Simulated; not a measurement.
**How far is this Cr2CoO4 from the hull?**

The calculation used DFT PBE, scalar-relativistic, plane waves, PAW. All cells share a 420 eV cutoff and Γ-centred k meshes spaced about 0.3 Å⁻¹ or finer (0.25 for metals, 2π included). Spin is collinear.

Formation energies are uncorrected and refer to the elements' standard structures at the same level (O₂ as a molecule).

All energies are static (0 K, no zero-point motion). In such compounds of Co and Cr a zero gap at this level may well be an artefact, since no Hubbard U is applied. Another magnetic order may lie lower.

The competitors are the elements and 15 reference phases of this chemical system (from databases or known types, among them Co3O4, Co5O8, CoO, CoO2, Cr2CoO4, Cr2O3, Cr2O5, Cr3Co), relaxed at the same level; some compounds that the part of the Crystallography Open Database at hand lists (Cr2Co, Cr3O) aren't among them, so the margin is a lower bound.

The candidate was reached from: Ag2HgI4 type (P-42m).

```
Cr Co O
1.0
     4.55411    0.00000    0.00000
     0.00000    4.55411    0.00000
     0.00000    0.00000    4.13649
Cr Co O
2 1 4
Direct
  0.00000 0.50000 0.50000
  0.50000 0.00000 0.50000
  0.00000 0.00000 0.00000
  0.75848 0.75848 0.27616
  0.24152 0.75848 0.72384
  0.24152 0.24152 0.27616
  0.75848 0.24152 0.72384
```

Question: Where does it stand against these competitors?

Answer: Not the lowest form: another structure of the same formula lies lower. Its formation energy is -1.401 eV/atom. The lowest competing phase at this composition is this:

| phase | space group | source | share of atoms | ΔE_f (eV/atom) |
| --- | --- | --- | --- | --- |
| Cr2CoO4 | Fd-3m (No. 227) | COD | 1.0000 | -1.653 |

The candidate lies 0.25 eV/atom above this phase. Its margin to the true hull is at least that. The candidate matches no cell in the subsets of the Crystallography Open Database and the Materials Project at hand. A phase this far over the hull is unlikely to be made. It carries opposed moments near 2.0 μB on the magnetic atoms, averaged by element; signs in the order of the file + + − 0 0 0 0.
